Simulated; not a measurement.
With the unnamed program at the r²SCAN level (PAW), YSi₂Ru₂ in the tetragonal phase (I4/mmm; Y on 2a, Si on 4e, Ru on 4d) relaxes to a = 4.167 Å, c = 9.538 Å. Against the elements it lies at -979 meV/atom, with no fitted shifts.

Electronic character: metallic (no gap).

The workflow started from a Materials Project entry (that database holds measured and hypothetical structures alike); the Crystallography Open Database files this formula in space group No. 139, but the cells were not matched. Whether it is the stable phase at ambient conditions was not checked. The r²SCAN relaxation kept the symmetry of its start; whether a distortion lowers the energy is not shown. No spin polarisation was allowed. The references are the lowest solids computed at this level, not always the standard phases. Scalar-relativistic: spin–orbit coupling is off unless named, which matters more the heavier the elements.

Potentials: the earlier of the program's two PAW sets. The files were generated under PBE; for other functionals the program regenerates the frozen cores, and for LDA and PBEsol the local potential too.
